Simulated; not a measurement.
ZnInGaO₄:
Space group R3m, hexagonal axes (No. 160); a = 3.315 Å, b = 3.315 Å, c = 25.752 Å, α = 90.00°, β = 90.00°, γ = 120.00°

| atom | site | symmetry | x | y | z |
|---|---|---|---|---|---|
| Zn | 3a | 3m | 0.0000 | 0.0000 | 0.7813 |
| In | 3a | 3m | 0.0000 | 0.0000 | 0.9971 |
| Ga | 3a | 3m | 0.0000 | 0.0000 | 0.2129 |
| O | 3a | 3m | 0.0000 | 0.0000 | 0.7049 |
| O | 3a | 3m | 0.0000 | 0.0000 | 0.2888 |
| O | 3a | 3m | 0.0000 | 0.0000 | 0.8788 |
| O | 3a | 3m | 0.0000 | 0.0000 | 0.1363 |
(The calculation used a cell of 7 atoms; values per cell refer to that cell.)

Relaxed with PBEsol. 

Problem. HSE06 on this cell (PAW) gives a gap of 2.98 eV. What does PBEsol give?

Solution. 1.17 eV.

Cost on shared cores: the PBEsol run (SCF on a 10×10×10 mesh, then bands and DOS) about 4 core-minutes (a rough figure), the HSE06 run (SCF on 6×6×6, then a few points) very roughly 3 core-minutes; the tasks are unlike.

The cell was relaxed with PBEsol under the symmetry of its start. Spin–orbit coupling is left out wherever it is not named.

Potentials: the earlier of the program's two PAW sets. The files were generated under PBE; for other functionals the program regenerates the frozen cores, and for LDA and PBEsol the local potential too.

The program is a plane-wave DFT code.
